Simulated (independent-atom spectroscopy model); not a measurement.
X-ray reflectivity of WSe₂ / SiC

Model calculation of the specular X-ray reflectivity by Parratt recursion with Névot-Croce roughness and Henke factors; no beam divergence or background; θ is the grazing angle of incidence, not 2θ. Photon energy 6930.3 eV; layers from the top.

```
layer  density (g/cm³)  thickness (nm)  roughness of its top (nm)
 WSe₂             8.22            6.36                       0.96
  SiC             3.21       substrate                       0.18
```

(θ (°), log₁₀ R): (0.100, -0.02), (0.150, -0.03), (0.200, -0.04), (0.250, -0.05), (0.300, -0.10), (0.350, -0.30), (0.400, -0.45), (0.450, -0.62), (0.500, -0.80), (0.550, -1.00), (0.600, -1.23), (0.650, -1.48), (0.700, -1.77), (0.750, -2.11), (0.800, -2.52), (0.850, -3.09), (0.900, -4.01), (0.950, -4.06), (1.000, -3.47), (1.050, -3.22), (1.100, -3.10), (1.150, -3.07), (1.200, -3.09), (1.250, -3.15), (1.300, -3.25), (1.350, -3.37), (1.400, -3.53), (1.450, -3.72), (1.500, -3.94), (1.550, -4.17), (1.600, -4.39), (1.650, -4.51), (1.700, -4.52), (1.750, -4.47), (1.800, -4.42), (1.850, -4.39), (1.900, -4.38), (1.950, -4.39), (2.000, -4.42), (2.050, -4.47)

The reflectivity stays below one half from 0.4° on. Away from its ends the grid shows 2 minima deeper than 0.02 in log₁₀ R, and log₁₀ R is -4.5 at 2.05°.
